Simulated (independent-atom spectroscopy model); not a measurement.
**X-ray reflectivity of V / AlN / GaN**

Model calculation of the specular X-ray reflectivity by Parratt recursion with Névot-Croce roughness and Henke factors; no beam divergence or background; θ is the grazing angle of incidence, not 2θ. Photon energy 8047.8 eV; layers from the top.

```
layer  density (g/cm³)  thickness (nm)  roughness of its top (nm)
    V              5.2            3.03                       0.75
  AlN             3.01            7.07                       0.78
  GaN             6.15       substrate                       0.79
```

```
θ (°)  log₁₀ R
  0.1    -0.03
 0.15    -0.04
  0.2    -0.06
 0.25    -0.09
  0.3    -0.17
 0.35    -1.12
  0.4    -1.17
 0.45    -1.26
  0.5    -1.46
 0.55    -1.75
  0.6    -2.14
 0.65    -2.60
  0.7    -2.89
 0.75    -2.82
  0.8    -2.72
 0.85    -2.72
  0.9    -2.81
 0.95    -2.98
    1    -3.24
 1.05    -3.61
  1.1    -4.09
 1.15    -4.48
  1.2    -4.42
 1.25    -4.29
  1.3    -4.28
 1.35    -4.39
  1.4    -4.62
 1.45    -5.01
  1.5    -5.66
 1.55    -6.47
  1.6    -5.78
 1.65    -5.46
  1.7    -5.38
 1.75    -5.43
  1.8    -5.59
 1.85    -5.85
  1.9    -6.19
 1.95    -6.48
    2    -6.49
 2.05    -6.38
  2.1    -6.33
 2.15    -6.37
  2.2    -6.48
 2.25    -6.68
  2.3    -6.95
 2.35    -7.28
  2.4    -7.63
 2.45    -7.83
  2.5    -7.86
 2.55    -7.87
```

The reflectivity stays below one half from 0.35° on. Away from its ends the grid shows 4 minima deeper than 0.02 in log₁₀ R, and log₁₀ R is -7.9 at 2.55°.
